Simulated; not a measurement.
## Property card for MgTe

MgTe:
```
CELL_PARAMETERS angstrom
      4.57487     0.00000     0.00000
     -2.28744     3.96196     0.00000
      0.00000     0.00000    22.35925
ATOMIC_POSITIONS crystal
  Mg 0.00000 0.00000 0.99971
  Mg 0.00000 0.00000 0.49971
  Mg 0.66667 0.33333 0.83337
  Mg 0.33333 0.66667 0.33337
  Mg 0.66667 0.33333 0.16663
  Mg 0.33333 0.66667 0.66663
  Te 0.00000 0.00000 0.87450
  Te 0.00000 0.00000 0.37450
  Te 0.66667 0.33333 0.70811
  Te 0.33333 0.66667 0.20811
  Te 0.66667 0.33333 0.04139
  Te 0.33333 0.66667 0.54139
```

Space group P6_3mc (No. 186); conventional cell a = b = 4.5749 Å, c = 22.3593 Å, α = β = 90.00°, γ = 120.00°.

Method: the unnamed program at the HSE06 level (PAW). Geometry: relaxed at this level of theory. Other levels are named where they apply.

Cell and energy:

| Property | Value |
|---|---|
| Volume per atom | 33.77 Å³ |
| Density | 3.73 g/cm³ |

Electronic structure:

| Quantity | Value |
|---|---|
| Band gap | 3.28 eV (direct) |
| Valence-band maximum | at Γ |
| Conduction-band minimum | at Γ |
| Gap with spin–orbit coupling | 3.00 eV (at the special points and the edges found without it) |

Mechanics:

| Item | Result |
|---|---|
| Bulk modulus (Birch–Murnaghan fit) | 370 kbar |
| Pressure derivative B′ | 4.1 |

Charges:

| Quantity | Value |
|---|---|
| Bader charges | Mg +1.59, Te -1.59 e |

A made-up cell: these elements were put on the sites of a structure type; the Crystallography Open Database files this formula in space group No. 186, but the cells were not matched. Its standing as an ambient phase is unchecked. Symmetry was held in the HSE06 relaxation; its stability against distortions is not shown here. The hybrid was solved on a coarse mesh, the path and, where they were found, the r²SCAN edge points; its band edges are the extreme levels among these. Spin–orbit coupling is left out wherever it is not named.

Potentials: the later of the program's two PAW sets.
